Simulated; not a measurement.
EuAl4:
```
CELL_PARAMETERS angstrom
     -2.17101     2.17101     5.57655
      2.17101    -2.17101     5.57655
      2.17101     2.17101    -5.57655
ATOMIC_POSITIONS crystal
  Eu 0.00000 0.00000 0.00000
  Al 0.75000 0.25000 0.50000
  Al 0.25000 0.75000 0.50000
  Al 0.61417 0.61417 0.00000
  Al 0.38583 0.38583 0.00000
```
The run started spin-polarised and ended ferromagnetic.

Relaxed with r²SCAN. Special points in fractions of this cell's reciprocal vectors: Γ (0.000, 0.000, 0.000); X (0.000, 0.000, 0.500); P (0.250, 0.250, 0.250); N (0.000, 0.500, 0.000); M (0.500, 0.500, -0.500); S (0.288, 0.712, -0.288); S0 (-0.288, 0.288, 0.288); R (-0.076, 0.076, 0.500); G (0.500, 0.500, -0.076).

**Question.** List the band energies nearest the Fermi level at these points for r²SCAN (plane waves, PAW).

**Answer.** In eV from the Fermi level; about four levels below and three above (degenerate sets whole), none deeper than 8.9 eV; points with the same levels are listed once.

| k | below | above |
|---|---|---|
| Γ ↑ | -0.61 -0.60 -0.60 -0.56 -0.26 | 0.32 0.60 0.60 |
| X ↑ | -0.60 -0.60 -0.59 -0.58 | 0.75 1.12 1.30 |
| P ↑ | -0.59 -0.59 -0.59 -0.14 | 2.02 2.02 2.74 |
| N ↑ | -0.60 -0.56 -0.22 -0.08 | 0.77 1.22 1.34 |
| M ↑ | -0.64 -0.57 -0.47 -0.47 | 0.63 0.63 1.98 |
| S ↑ | -0.62 -0.60 -0.59 -0.54 | 0.10 0.27 0.99 |
| R ↑ | -0.60 -0.60 -0.59 -0.57 | 0.64 1.25 1.31 |
| Γ ↓ | -2.59 -2.59 -1.25 -0.42 | 0.44 0.44 0.79 |
| X ↓ | -5.74 -3.54 -2.46 -2.27 | 0.83 1.59 1.66 |
| P ↓ | -3.33 -2.38 -2.38 -0.11 | 2.42 2.42 3.03 |
| N ↓ | -1.49 -0.95 -0.58 -0.13 | 1.17 1.34 1.48 |
| M ↓ | -2.51 -2.51 -2.06 -0.96 -0.15 | 0.99 0.99 1.81 |
| S ↓ | -2.51 -1.82 -1.71 -0.14 | 0.36 1.13 1.56 |
| R ↓ | -4.65 -3.69 -2.40 -2.19 | 0.75 1.64 1.77 |

Space group I4/mmm. The workflow started from a Materials Project entry (that database holds measured and hypothetical structures alike); the Crystallography Open Database copy checked does not list it. Its standing as an ambient phase is unchecked. Symmetry was held in the r²SCAN relaxation; whether a distortion lowers the energy is not shown. The final state is ferromagnetic, the only order run, not a proven ground state. The cell computed holds one magnetic atom, so no antiferromagnetic order was within reach. Caveat: open 4f shells can settle in a state that is not the lowest. Other orbital occupations within this spin state were not tried. No Hubbard U is applied. Spin–orbit coupling is left out wherever it is not named.

Potentials: the later of the program's two PAW sets.
